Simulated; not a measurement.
With plane-wave PAW r²SCAN+D4, TiTe2 in the CdI2 type structure (P-3m1) relaxes to a = 3.793 Å, c = 6.647 Å. Ti has 6 nearest neighbours from 2.77 Å (octahedral); Te has 3 nearest neighbours from 2.77 Å (trigonal pyramidal). Its formation energy from the elements is -0.83 eV/atom, with no fitted shifts.

Electronic character: metallic (no gap). Gap from r²SCAN+D4 with spin–orbit coupling: none (metallic).

The bulk modulus is 22.9 GPa. The relaxed-ion elastic constants in GPa are C11 = 81.5, C12 = 19.2, C13 = 14.5, C14 = -4.9, C33 = 30.1, C44 = 14.0. The elastic constants imply a Debye temperature near 194 K. The highest mode at Γ lies at 269 cm⁻¹. Bader charges are Ti +1.49, Te -0.74 e.

The cell was relaxed with r²SCAN+D4 under the symmetry of its start; of distortions, only those at the zone centre were tested. No spin polarisation was allowed. As this level gives no gap, shear constants depend on the k-mesh and smearing (Fermi–Dirac, 0.1 eV here). As this level gives no gap, phonon frequencies hold no LO–TO term and depend on the k-mesh and smearing (Fermi–Dirac, 0.1 eV here). The references are the lowest solids computed at this level, not always the standard phases. Spin–orbit coupling is left out wherever it is not named.

Potentials: the later of the program's two PAW sets.
